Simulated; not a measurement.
Formation energies at 0 K from r²SCAN (plane waves, PAW), against the elements in the same set-up, with no fitted corrections:

```csv
phase,ΔH_f (eV/atom)
"SiW3, Fm-3m (Si on 4a, W on 4b, W on 8c)",0.194
"SiW, CsCl type",0.211
```

Is Si2W, MoSi2 or CaC2 type stable against these phases and the elements? Estimate its formation energy too.

Its ΔH_f is -0.311 eV/atom. The lowest competing mixture is 0.67 Si + 0.33 W (fractions of atoms) at 0.000 eV/atom, so it lies 311 meV/atom below it and is stable within this set. The set lacks the known silicide W5Si3. Against a mixture of W5Si3 and Si the margin would be smaller, so this one is just the energy gained from the elements.

Constructed cells (a structure type filled with these elements, in neither database checked): SiW3, Fm-3m (Si on 4a, W on 4b, W on 8c); SiW, CsCl type. All cells were relaxed under the symmetry of their starts (and spin orders); stability against distortions was not tested throughout. Named crystals with no word on spin ran without spin polarisation. Spin–orbit coupling is left out wherever it is not named.

Potentials: the earlier of the program's two PAW sets. The files were generated under PBE; for other functionals the program regenerates the frozen cores, and for LDA and PBEsol the local potential too.

Formation energies count from the lowest solids of the elements computed at the same level, not from gases.
